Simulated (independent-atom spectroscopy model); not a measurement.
**X-ray reflectivity of InSb / SrTiO₃**

Calculated: specular X-ray reflectivity by Parratt recursion with Névot-Croce roughness and Henke factors; no beam divergence or background; θ is the grazing angle of incidence, not 2θ. Photon energy 17479.3 eV; layers from the top.

```
 layer  density (g/cm³)  thickness (nm)  roughness of its top (nm)
  InSb             5.35            6.15                       0.81
SrTiO₃             5.12       substrate                        0.9
```

(θ (°), log₁₀ R): (0.100, -0.03), (0.150, -0.54), (0.200, -1.64), (0.250, -2.22), (0.300, -2.63), (0.350, -2.98), (0.400, -3.33), (0.450, -3.69), (0.500, -4.04), (0.550, -4.36), (0.600, -4.66), (0.650, -4.94), (0.700, -5.25), (0.750, -5.58), (0.800, -5.93), (0.850, -6.27), (0.900, -6.61), (0.950, -6.94), (1.000, -7.28), (1.050, -7.64), (1.100, -8.03), (1.150, -8.43), (1.200, -8.82)

The reflectivity stays below one half from 0.15° on. Away from its ends the grid shows no minima deeper than 0.02 in log₁₀ R, and log₁₀ R is -8.8 at 1.2°.
